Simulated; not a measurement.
## Na2Se (anti-fluorite), frozen-phonon scan

Relaxed Na2Se (anti-fluorite):

```
Na2Se
1.0
    0.00000     6.64425     6.64425
    3.32212     0.00000     3.32212
    3.32212     3.32212     0.00000
Na Se
4 2
Direct
  0.12500   0.25000   0.25000
  0.62500   0.25000   0.25000
  0.37500   0.75000   0.75000
  0.87500   0.75000   0.75000
  0.00000   0.00000   0.00000
  0.50000   0.00000   0.00000
```

A phonon eigenvector at L = (0.5, 0.0, 0.0) is frozen into this cell: atom i moves by Q times the vector below, so Q is the largest atomic displacement, in Å. The cell is held. (q is in reciprocal vectors of the primitive cell; the cell shown is doubled to hold the pattern.)

```csv
atom,x,y,z
Na1,0.577,-0.577,-0.577
Na2,-0.577,0.577,0.577
Na3,0.577,-0.577,-0.577
Na4,-0.577,0.577,0.577
```

Atoms not listed stay in place.

Computed with LDA (plane waves to 420 eV, PAW, scalar-relativistic). k mesh 9×9×9 (Γ-centred), Fermi-Dirac smearing 0.05 eV. Energies are smeared free energies. Compression counts positive. Na2Se was relaxed with its symmetry unable to fall. ΔE is measured from the undisplaced structure.

| Q (Å) | ΔE (eV/cell) | −dE/dQ from forces (eV/Å) | P (GPa) |
|---|---|---|---|
| -0.280 | 0.513 | 3.730 | 0.91 |
| -0.233 | 0.355 | 3.074 | 0.63 |
| -0.187 | 0.226 | 2.438 | 0.40 |
| -0.140 | 0.127 | 1.817 | 0.22 |
| -0.093 | 0.056 | 1.206 | 0.10 |
| -0.047 | 0.014 | 0.602 | 0.03 |
| 0.000 | 0.000 | 0.000 | 0.00 |
| 0.047 | 0.014 | -0.602 | 0.03 |
| 0.093 | 0.056 | -1.206 | 0.10 |
| 0.140 | 0.127 | -1.817 | 0.22 |
| 0.187 | 0.226 | -2.438 | 0.40 |
| 0.233 | 0.355 | -3.074 | 0.63 |
| 0.280 | 0.513 | -3.730 | 0.91 |

Derived quantities:

| Item | Result |
|---|---|
| Energy at Q = 0.280 Å | 513 meV/cell |
| Space group of the distorted cell | R-3m (No. 166), lowered from Fm-3m |
| Symmetry of the curve | even: the same for both signs |
| Shape of the curve | a single well with its minimum at or next to zero displacement |
| Harmonic wavenumber from the curvature (finite differences) | 195 cm⁻¹ |
| Wavenumber by perturbation theory (DFPT, on another k mesh) | 195 cm⁻¹ |

(A displaced cell: forces are minus the slopes of the energy, force constants its curvatures, and phonons follow from these.)
